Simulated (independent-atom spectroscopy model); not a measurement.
X-ray fluorescence of MgCu₄Sn

Material: MgCu₄Sn, density 7.554 g/cm³ (from a cell in the Crystallography Open Database). Calculated with the Sherman equation for a thick sample under monochromatic light: primary fluorescence only, ideal detector. Only a fixed set of main lines is modelled (Kα, Kβ; from Sc Lℓ, Lη, Lα, Lβ1-4,6,15, Lγ1-3; from Gd Mα and Mβ, which are rough), and Siegbahn partners within 80 eV are merged at their weighted mean. Lines under 1 keV or 0.3 % are left out.

Input settings:

```yaml
task: "xrf"
elements: ["Mg", "Cu", "Sn"]
counts: [1, 4, 1]
density: 7.554   # g/cm^3
photon_energy: 8.048   # keV
incidence_angle: 60   # deg
take_off_angle: 40   # deg
```

Conditions: 8.048 keV photons, incidence 60°, take-off 40° from the surface.

```
energy (keV)  assignment  relative intensity  depth (μm)
       1.254    Mg Kα1,2                0.31        0.14
       3.045       Sn Lℓ                 2.8         1.1
       3.272       Sn Lη                 1.3         1.3
       3.443    Sn Lα1,2               100.0         1.5
       3.663      Sn Lβ1                57.6         1.7
       3.734    Sn Lβ3,4                26.3         1.8
       3.792      Sn Lβ6                0.94         1.8
       3.905   Sn Lβ2,15                15.6         2.0
       4.132      Sn Lγ1                 6.2         1.5
       4.376    Sn Lγ2,3                 4.3         1.5
```

The depth is the 1/e sampling depth of each line in this geometry.

No peak is listed for Cu: its lines are not excited, lie outside the range or fall under the cut.
